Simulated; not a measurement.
The relaxed structure here is a generated cell of MoP2: the first start was made by a random draw of sites in a space group, and the end was not matched to a known phase here, so it may be hypothetical.

One stationary structure of MoP2. The numbers are results of PBE (plane waves to 420 eV, PAW, scalar-relativistic), not measurements.

```
CELL_PARAMETERS angstrom
      3.97683     0.00000     0.00000
      0.00000     3.97683     0.00000
      0.00000     0.00000     3.10925
ATOMIC_POSITIONS crystal
  Mo 0.50000 0.50000 0.00000
  P  0.50000 0.00000 0.50000
  P  0.00000 0.50000 0.50000
```

Task: Determine the symmetry and give the standard cell with its independent sites, keeping the origin as given.

Result: Space group P4/mmm (No. 123); a = 3.9768 Å, b = 3.9768 Å, c = 3.1093 Å, α = 90.00°, β = 90.00°, γ = 90.00°

| atom | site | symmetry | x | y | z |
|---|---|---|---|---|---|
| Mo | 1c | 4/mmm | 0.5000 | 0.5000 | 0.0000 |
| P | 2e | mmm. | 0.0000 | 0.5000 | 0.5000 |

Task: Give the shortest distances between elements (the closest pairs, up to four, under 3.6 Å).

Result: Mo–P 2.52 Å; P–P 2.81 Å; Mo–Mo 3.11 Å.

| Property | Result |
|---|---|
| Volume per atom | 16.39 Å³ |
| Band gap | no gap (metallic) |
| Density of states at the Fermi level | about 0.80 states/eV/atom (0.05 eV Fermi–Dirac broadening, 12×12×15 k-mesh) |

The run was not spin-polarised, so magnetism was not tested.

The run could not lose the symmetry of its start: the end is stationary, and may be a saddle point rather than a minimum.
